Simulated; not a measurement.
ZnO (zinc blende), relaxed with PBE (plane waves, PAW): a = b = c = 4.6181 Å, α = β = γ = 90.00°.

- gap (eV) = 0.64
- B₀ by P(V) fit (GPa) = 129

Problem. The same phase is relaxed and computed with HSE06 in the same code. What are the cell and these values now?

Solution. a = b = c = 4.570 Å, α = β = γ = 90.00°.

- gap (eV): 2.38
- B₀ by P(V) fit (GPa): 145

Built on a structure type that need not be the filed one of that space group: ZnO, zinc blende. Not the usual ambient phase: ZnO, zinc blende. All cells were relaxed under the symmetry of their starts (and spin orders); stability against distortions was not tested throughout.

Potentials: the later of the program's two PAW sets.

The program is a plane-wave DFT code.
